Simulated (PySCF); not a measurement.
A molecule has these computed properties:

| Item | Result |
|---|---|
| mean static polarisability (ωB97X/def2-TZVPD, PySCF; gas phase, geometry B3LYP-D3(BJ)/def2-TZVP) | 39.7 bohr³ |
| mean static polarisability (PBE/def2-TZVPD, PySCF; gas phase, geometry B3LYP-D3(BJ)/def2-TZVP) | 40.3 bohr³ |
| highest occupied level (PBE/def2-TZVPD, PySCF; gas phase, geometry B3LYP-D3(BJ)/def2-TZVP) | -13.71 eV |
| highest occupied level (M06-2X/def2-TZVPD, PySCF; gas phase, geometry B3LYP-D3(BJ)/def2-TZVP) | -15.80 eV |
| mean static polarisability (PBE/def2-TZVPD, PySCF; gas phase, geometry PBE0-D3(BJ)/def2-TZVP) | 40.0 bohr³ |
| mean static polarisability (M06-2X/def2-TZVPD, PySCF; gas phase, geometry B3LYP-D3(BJ)/def2-TZVP) | 39.6 bohr³ |
| orbital gap (PBE/def2-TZVPD, PySCF; gas phase, geometry B3LYP-D3(BJ)/def2-TZVP) | 3.22 eV |
| highest occupied level (ωB97X/def2-TZVPD, PySCF; gas phase, geometry B3LYP-D3(BJ)/def2-TZVP) | -17.08 eV |
| orbital gap (M06-2X/def2-TZVPD, PySCF; gas phase, geometry PBE0-D3(BJ)/def2-TZVP) | 7.20 eV |

### Question
To which candidate do these values belong?
(A) HFMgS (SMILES [F][Mg][SH])
(B) HSSi+ (SMILES [Si]=[SH+])
(C) GeS (SMILES [S]=[Ge])
(D) SZn (SMILES [S]=[Zn])

### Answer
B, HSSi+ (SMILES [Si]=[SH+]). The others differ: GeS (SMILES [S]=[Ge]) has highest occupied level -8.89 eV (M06-2X/def2-TZVPD, PySCF) and mean static polarisability 53.2 bohr³ (M06-2X/def2-TZVPD, PySCF); HFMgS (SMILES [F][Mg][SH]) has highest occupied level -6.26 eV (PBE/def2-TZVPD, PySCF) and orbital gap 3.90 eV (PBE/def2-TZVPD, PySCF); SZn (SMILES [S]=[Zn]) has orbital gap 0.54 eV (PBE/def2-TZVPD, PySCF; gas phase, geometry PBE0-D3(BJ)/def2-TZVP) and highest occupied level -5.52 eV (PBE/def2-TZVPD, PySCF; gas phase, geometry PBE0-D3(BJ)/def2-TZVP).
